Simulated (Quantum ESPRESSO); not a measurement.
# Electric field gradients in Al3GaN4

```xyz
8
Lattice="5.0377 0.0000 0.0000 0.0000 3.1254 0.0000 -0.0034 0.0000 5.4112" Properties=species:S:1:pos:R:3 pbc="T T T"
Al     2.5188     1.5627     0.9053
Al     0.0012     1.5627     4.5183
Al     0.0034     0.0000     1.7943
Ga     2.5151     0.0000     3.6049
N      0.5524     0.0000     3.6055
N      0.6171     1.5627     0.9047
N      3.1503     1.5627     4.5524
N      3.1399     0.0000     1.7603
```
The geometry is a computed Materials Project entry, not a measured one. It is Al3GaN4 in Pm; whether this form has been observed was not checked. Stability against distortions was not tested.

Principal values are ordered |Vxx| ≤ |Vyy| ≤ |Vzz|, η = (Vxx − Vyy)/Vzz, and C_Q = eQVzz/h is given by its size. Cores are frozen. Against all-electron runs on small test molecules, this scheme's |Vzz| missed by −7 % on Al, −8 % on Ga, under 1 % on N. Static lattice: thermal averaging is not included.

Quadrupole moments taken as inputs (sizes, barn, from the tables of PySCF and pymatgen): ²⁷Al 0.1466, ⁶⁹Ga 0.171, ¹⁴N 0.0204.

Task: What do the calculations give at each independent site (field gradients by PBE PAW (JTH datasets; density from pw.x of a modified build of Quantum ESPRESSO, gradients reconstructed from it by a script), 25 Ha, k-mesh 5×7×4 through Γ)?

Result: 
| site | site symmetry | Vzz (a.u.) | η_Q | ∣C_Q∣ (MHz) |
|---|---|---|---|---|
| Al1 (atom 1) | m | 0.043 | 0.24 | 1.48 (²⁷Al) |
| Al2 (atom 2) | m | 0.033 | 0.53 | 1.14 (²⁷Al) |
| Al3 (atom 3) | m | 0.037 | 0.46 | 1.26 (²⁷Al) |
| Ga (atom 4) | m | 0.133 | 0.21 | 5.34 (⁶⁹Ga) |
| N1 (atom 5) | m | 0.194 | 0.01 | 0.93 (¹⁴N) |
| N2 (atom 6) | m | under 0.02 | – | under 0.096 (¹⁴N) |
| N3 (atom 7) | m | -0.211 | 0.63 | 1.01 (¹⁴N) |
| N4 (atom 8) | m | 0.210 | 0.02 | 1.01 (¹⁴N) |
